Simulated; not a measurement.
# Metals for microwave surfaces, plasmonics and heat sinking

Surface loss at microwave frequencies, Drude damping in the near infrared and electronic heat conduction all follow from the resistivity and the plasma energy of a metal.

fcc Ag serves as the reference. Frequency 10 GHz, photon energy 1.0 eV, T = 300 K, Lorenz number 2.44×10⁻⁸ WΩ/K². All rows are cubic metals, run without spin polarisation.

### Data

Where the numbers come from: resistivity, plasma energy, N(E_F): PBEsol, Boltzmann equation with harmonic phonons, 300 K, mean over directions.

Definitions used: R_s = √(πfμ₀ρ) = 6.283 mΩ × √(f ρ); ħγ = ħε₀ω_p²ρ = 0.1345 meV × (ħω_p)² ρ; quality = ω/γ; κ_e = L₀T/ρ = 732/ρ.

```tsv
crystal	ρ (μΩ·cm)	ħω_p (eV)	N(E_F) (states/eV/atom)	surface resistance (mΩ)	damping ħγ (meV)	Drude quality	electronic κ (W/(m·K))
Ca3GeN (anti-perovskite)	68	2.9	0.95	160	76.9	13	11
Lu3InN (anti-perovskite)	21	3.4	0.36	91	32.7	31	35
Sc3InN (anti-perovskite)	19	3.0	0.46	87	23.0	43	39
fcc Ag, reference	1.6	9.2	0.26	25	18.2	55	460
```

Whether these are the forms stable at ambient conditions was not checked: Ca3GeN (anti-perovskite); Lu3InN (anti-perovskite); Sc3InN (anti-perovskite). Spin–orbit coupling is left out unless named.

### Worked example

For Sc3InN (anti-perovskite), step by step:

R_s = 6.283 × √(10 × 19) = 87 mΩ; ħγ = 0.1345 × 3.0² × 19 = 23.0 meV; Drude quality: 1000/23.0 = 43; κ_e = 732/19 = 39 W/(m·K).

### Result

Ranking by Drude quality, highest first: fcc Ag (55 ± 10) ≈ Sc3InN (anti-perovskite) (43 ± 8.1), Lu3InN (anti-perovskite) (31 ± 5.8), Ca3GeN (anti-perovskite) (13 ± 2.4). The ± follows from allowances picked for this note (resistivity 12 %, plasma energy 4 %, 12 % for the model), carried to first order and added in quadrature; ≈ joins neighbours closer than their two ± added in quadrature. At the edge of that rule, so that a last digit could turn the call: fcc Ag and Sc3InN (anti-perovskite). On this figure 0 of 3 candidates do clearly better than the reference.

The trade-off between high Drude quality and high plasma energy leaves these rows undominated: fcc Ag (55, 9.2). The reference is on the front.

### Caveats

Only phonon scattering is included, so films lose more. Interband absorption, often the larger optical loss, is outside the Drude quality. Resistivities move by up to 12 % from half the mesh. The rows are a sample of cubic metals; oxides, V to Ni (no spin in these runs) and Tl, Pb, Bi were not drawn. Limits of the draw: cubic metals without O, V to Ni, Tl, Pb or Bi. As a rule kept out of such tables: 4f compounds, open-shell compounds run without a Hubbard term, cells found unstable in the tests at hand, cells close to a higher symmetry, and runs set to a pressure or over 12 % in volume from the crystal's fullest run.
